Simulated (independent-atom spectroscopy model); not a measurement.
X-ray reflectivity of TiSi₂ / MgO

Model calculation of the specular X-ray reflectivity by Parratt recursion with Névot-Croce roughness and Henke factors; no beam divergence or background; θ is the grazing angle of incidence, not 2θ. Photon energy 17479.3 eV; layers from the top.

```csv
layer,density (g/cm³),thickness (nm),roughness of its top (nm)
TiSi₂,3.84,14.5,0.81
MgO,3.58,substrate,0.97
```

(θ (°), log₁₀ R): (0.080, -0.01), (0.110, -0.02), (0.140, -0.69), (0.170, -1.41), (0.200, -1.88), (0.230, -2.15), (0.260, -2.43), (0.290, -2.74), (0.320, -3.00), (0.350, -3.18), (0.380, -3.37), (0.410, -3.60), (0.440, -3.83), (0.470, -4.01), (0.500, -4.16), (0.530, -4.36), (0.560, -4.58), (0.590, -4.77), (0.620, -4.93), (0.650, -5.10), (0.680, -5.31), (0.710, -5.52), (0.740, -5.71), (0.770, -5.88), (0.800, -6.07), (0.830, -6.29), (0.860, -6.50), (0.890, -6.69), (0.920, -6.88), (0.950, -7.10), (0.980, -7.32), (1.010, -7.54), (1.040, -7.74), (1.070, -7.96), (1.100, -8.20), (1.130, -8.43), (1.160, -8.66), (1.190, -8.89)

The reflectivity stays below one half from 0.14° on. Away from its ends the grid shows no minima deeper than 0.02 in log₁₀ R, and log₁₀ R is -8.9 at 1.19°.
